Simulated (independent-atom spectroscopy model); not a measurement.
Calculated core-loss signals from Born partial cross sections, each subshell integrated from its own tabulated edge; fine structure, white lines and giant resonances are missing. Listed are K, p, d and f edges from 35 to 3200 eV; where a pair is split by more than 0.35 of the window only the lower edge is given, and overlap of windows is ignored. Conditions: 80 keV beam, collection semi-angle 50 mrad, window 50 eV.

Task: Every element of the compound shows at least one peak. Which elements are present, and in what ratio?

```tsv
edge (eV)	relative intensity
200	100.0
399	25.6
2822	0.065
```

In this model the signal per atom, relative to the largest, is 1.00 for the peak at 200, 0.256 for the peak at 399.

Result: ScCl. Assignments: 200 Cl L2,3, 399 Sc L2,3, 2822 Cl K. Intensity over signal per atom gives Cl 100.0/1.00 ≈ 100, Sc 25.6/0.256 ≈ 100, in the ratio 1 : 1.
